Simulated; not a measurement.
Given:

Relaxed Bi2Te3 (Bi2Te3 type, space group R-3m):

```
CELL_PARAMETERS angstrom
      2.15783     1.24582     9.87406
     -2.15783     1.24582     9.87406
      0.00000    -2.49164     9.87406
ATOMIC_POSITIONS crystal
  Bi 0.40072 0.40072 0.40072
  Bi 0.59928 0.59928 0.59928
  Te 0.00000 0.00000 0.00000
  Te 0.20741 0.20741 0.20741
  Te 0.79259 0.79259 0.79259
```

Two-dimensional scan of atom 1 (Bi, nearest neighbour Te at 3.036 Å; its periodic images, 4.3 Å or more away, move with it): u runs along (1.000, 0.000, 0.000), v along (0.000, 0.000, 1.000) (Cartesian). Cell and other atoms are fixed.

Computed with PBEsol-D3(BJ) (plane waves to 420 eV, PAW, scalar-relativistic). k mesh 7×7×7 (Γ-centred), Fermi-Dirac smearing 0.05 eV. Energies are smeared free energies. Bi2Te3 was relaxed with its symmetry unable to fall. Spin-orbit coupling is left out, though Bi and Te are heavy. The PAW data are the program's earlier set. The zero of ΔE is the undisplaced structure. Axes are in Å.

The scan covers u from -0.460 to 0.460 Å in 5 points and v from -0.460 to 0.460 Å in 5 points.

**Question.** In which direction of the plane is the atom held most weakly?

**Answer.** Along u.

**Question.** Is the undisplaced position a minimum, a maximum or a saddle of this map?

**Answer.** A minimum.

**Question.** What are the two principal curvatures of the energy at the centre?

**Answer.** 3.2 and 7.6 eV/Å².

(A displaced cell: forces are minus the slopes of the energy, force constants its curvatures, and phonons follow from these.)
